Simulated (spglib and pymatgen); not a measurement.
## Ni₃Ge structure problem

```
CELL_PARAMETERS angstrom
      3.53033     0.00000     0.00000
      0.00000     3.53033     0.00000
      0.00000     0.00000     3.53033
ATOMIC_POSITIONS crystal
  Ni 0.50000 0.00000 0.50000
  Ni 0.00000 0.50000 0.50000
  Ni 0.50000 0.50000 0.00000
  Ge 0.00000 0.00000 0.00000
```

Convert this structure to an XYZ file.


```xyz
4
Lattice="3.5303 0.0000 0.0000 0.0000 3.5303 0.0000 0.0000 0.0000 3.5303" Properties=species:S:1:pos:R:3 pbc="T T T"
Ni     1.7652     0.0000     1.7652
Ni     0.0000     1.7652     1.7652
Ni     1.7652     1.7652     0.0000
Ge     0.0000     0.0000     0.0000
```

Structure: Materials Project mp-21008, relaxed with DFT. (spglib and pymatgen; tolerance 0.01 Å.)
